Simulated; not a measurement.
The relaxed structure here is a generated cell of WC: the first start was made by placing the elements on the sites of a structure type, and the end was not matched to a known phase here, so it may be hypothetical. Known forms of WC include space group No. 187.

One stationary structure of WC. Space group P6₃/mmc (No. 194), NiAs type. Computed with r2SCAN (plane waves to 500 eV, PAW, scalar-relativistic).

Space group P6₃/mmc (No. 194); a = 2.9088 Å, b = 2.9088 Å, c = 5.7273 Å, α = 90.00°, β = 90.00°, γ = 120.00°

```tsv
atom	site	symmetry	x	y	z
W	2a	-3m.	0.0000	0.0000	0.0000
C	2d	-6m2	0.6667	0.3333	0.2500
```

For WC, the volume per atom is 10.49 Å³. The band gap is no gap (metallic) and the density of states at the Fermi level is about 0.31 states/eV/atom (0.05 eV Fermi–Dirac broadening, 18×18×8 k-mesh). The shortest distances comes out as C–W 2.21 Å; W–W 2.86 Å; C–C 2.91 Å and the k-mesh comes out as 18×18×8.

No spin polarisation in the result.

The run could not lose the symmetry of its start: the end is stationary, and may be a saddle point rather than a minimum.
